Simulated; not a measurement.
## TiO2 with yttrium replacing Ti: gradients before and after relaxing the atoms

Start: a supercell of TiO2 (anatase type, I4_1/amd) built from a structure deposited in the COD, with all atoms left at the host's positions.

```cif
data_YTi15O32
_symmetry_space_group_name_H-M 'I-4m2'
_symmetry_Int_Tables_number 119
_cell_length_a 7.5684
_cell_length_b 7.5684
_cell_length_c 19.0292
_cell_angle_alpha 90.000
_cell_angle_beta 90.000
_cell_angle_gamma 90.000
loop_
_atom_site_label
_atom_site_type_symbol
_atom_site_symmetry_multiplicity
_atom_site_Wyckoff_symbol
_atom_site_fract_x
_atom_site_fract_y
_atom_site_fract_z
Y Y 2 a 0.0000 0.0000 0.0000
Ti2 Ti 8 h 0.2500 0.2500 0.7500
Ti4 Ti 4 f 0.5000 0.0000 0.0000
Ti7 Ti 2 b 0.0000 0.0000 0.5000
Ti9 Ti 8 i 0.0000 0.2500 0.1250
Ti10 Ti 8 i 0.2500 0.5000 0.8750
O17 O 4 e 0.0000 0.0000 0.1041
O18 O 16 j 0.2500 0.2500 0.8541
O20 O 4 f 0.5000 0.0000 0.1040
O22 O 4 f 0.0000 0.5000 0.1040
O23 O 4 e 0.0000 0.0000 0.6040
O25 O 8 i 0.0000 0.2500 0.2290
O26 O 8 i 0.2500 0.5000 0.9790
O28 O 8 i 0.5000 0.2500 0.2290
O29 O 8 i 0.7500 0.5000 0.4790
```

One atom of each set is listed; the run and its k-mesh use a cell of 48 atoms with edges of 10.92, 10.92, 10.92 Å.

Method: Kohn–Sham DFT, PBE, plane waves and PAW, scalar-relativistic, 420 eV cutoff, Γ-centred 4×4×4 k-points, Fermi–Dirac smearing 0.01 eV, cell charge -1.

The largest force at the start is 6.5 eV/Å. Relaxing the ions at fixed cell moves them by 0.254 Å at most (atom 17, O) and 0.101 Å rms.

```tsv
site	moved (Å)	first shell before	first shell after	V_zz before (10²¹ V/m²)	η before
Y	0.000	6 O at 1.93–1.98 Å	6 O at 2.10–2.23 Å	0.27	0.00
Ti4	0.059	6 O at 1.93–1.98 Å	6 O at 1.83–2.13 Å	-2.36	0.09
Ti7	0.000	6 O at 1.93–1.98 Å	6 O at 1.93–1.99 Å	1.13	0.00
Ti9	0.105	6 O at 1.93–1.98 Å	6 O at 1.91–1.97 Å	-0.86	0.09
O17	0.254	2 Ti at 1.93 Å, 1 Y at 1.98 Å	2 Ti at 1.92 Å, 1 Y at 2.23 Å	4.02	0.84
O20	0.033	3 Ti at 1.93–1.98 Å	3 Ti at 1.93–2.01 Å	2.26	0.42
O22	0.209	3 Ti at 1.93–1.98 Å	3 Ti at 1.91–2.13 Å	1.19	0.23
O26	0.010	3 Ti at 1.93–1.98 Å	3 Ti at 1.93–1.98 Å	1.73	0.61
O28	0.024	3 Ti at 1.93–1.98 Å	3 Ti at 1.92–2.00 Å	1.87	0.37
O29	0.207	2 Ti at 1.93–1.98 Å, 1 Y at 1.93 Å	2 Ti at 1.83–1.93 Å, 1 Y at 2.10 Å	-1.14	0.60
```

Problem. How do the gradients change?

Solution. 

```csv
site,V_zz after,η after,change of V_zz
Y,3.50,0.00,+3.23
Ti4,-7.60,0.45,-5.24
Ti7,1.67,0.00,+0.54
Ti9,-2.58,0.35,-1.72
O17,2.23,0.03,-1.79
O20,-1.99,0.90,–
O22,-0.74,0.24,–
O26,1.98,0.71,+0.25
O28,1.44,0.86,-0.43
O29,-1.04,0.14,+0.10
```

The largest change of V_zz along a kept axis is on Ti4, from -2.36 to -7.60. Small gradients that grow severalfold: Y (0.27 to 3.50). Where |V_zz| stays above 0.1 and the axes keep their order, η moves most on O17, from 0.84 to 0.03. On O20, O22 the largest principal value lies along another axis in the second run, so the two V_zz can't be compared directly. The table leaves out 5 of the 15 sites, with |V_zz| up to 2.49; their tensors move by 1.02 at most along any direction. The statements above cover all sites. The host's own positions weren't relaxed first, so part of the change far from the defect can be the host's relaxation.

The defect repeats with the cell of 48 atoms, so it feels its images: sites between two images don't show the values beside a lone defect, and zeros or small values of η there can come from the images' arrangement. O and Ti carry a gradient in the pure host already, so the values there aren't the defect's effect alone. A uniform background compensates the cell's charge. Without spin–orbit coupling (the program notes it for Y) the gradients can shift by some per cent, and by up to a factor of two, as the program warns.
Before: The cell keeps the host's lattice, where the PBE pressure is 11 GPa (in a charged cell this depends on the convention for the mean potential). The neighbours have not yet relaxed around the defect (largest force 6.5 eV/Å), so the values at and beside it are those of a strained start, not of the defect in a real crystal.
After: The relaxation keeps the site symmetry -4m2 of the start, so the impurity can't leave its site; a start off the site could end lower. The cell keeps the host's lattice, where the PBE pressure is 9 GPa (in a charged cell this depends on the convention for the mean potential).

Time and hardware: of two timed runs behind this (inputs of 48 atoms), the shorter took 71 s of wall time and the longer 5.1 min, on 4 threads of Intel Xeon Platinum 8259CL (Skylake/Cascade Lake). Launch command: `dft run input.yaml --threads 4 --pin off --max-ram 8192MiB --backend cpu --events-out ev --progress --plain --runs-dir out`. The machines were shared with other jobs. The program was a development build.
